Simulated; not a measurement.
C (diamond, Fd-3m) at seven volumes, plane-wave PAW PBEsol, scaled uniformly. One row is withheld.

```tsv
V (Å³/atom)	P (GPa)	gap on the k-mesh (eV)
5.105	50.40	4.26
5.274	?	?
5.442	14.51	4.11
5.610	0.02	4.04
5.778	-12.58	3.98
5.947	-23.52	3.92
6.115	-33.04	3.86
```

Problem. Fit the shown pressures and predict the withheld one.

Solution. P = (3/2)B₀(x^(7/2) − x^(5/2))[1 + (3/4)(B′ − 4)(x − 1)] with x = (V₀/V)^(2/3). Least squares on the six rows gives V₀ = 5.610 Å³/atom, B₀ = 449 GPa, B′ = 3.66. At V = 5.274, x = 1.0420 and P = 31.04 GPa. The run itself gave 31.19 GPa.

Problem. Do the same for the gap.

Solution. A parabola in y = ln(V/V₀) gives E_g = 4.04 + (-2.2)y + (1)y² eV; at y = -0.0618 that is 4.18 eV. The run gave 4.18 eV.

The cell was relaxed with PBEsol under the symmetry of its start.

Potentials: the later of the program's two PAW sets.
